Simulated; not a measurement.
**Question.** LiTl (CsCl type, space group No. 221) is relaxed with PBE in a plane-wave PAW code. What lattice parameters of the conventional cell result?

**Answer.** a = 3.500 Å.

Space group Pm-3m (CsCl type). The workflow started from a Materials Project entry (that database holds measured and hypothetical structures alike); the Crystallography Open Database files this formula in space group No. 221, but the cells were not matched. Its standing as an ambient phase is unchecked. The PBE relaxation kept the symmetry of its start; its stability against distortions is not shown here. Spin–orbit coupling is left out wherever it is not named.

Potentials: the later of the program's two PAW sets.
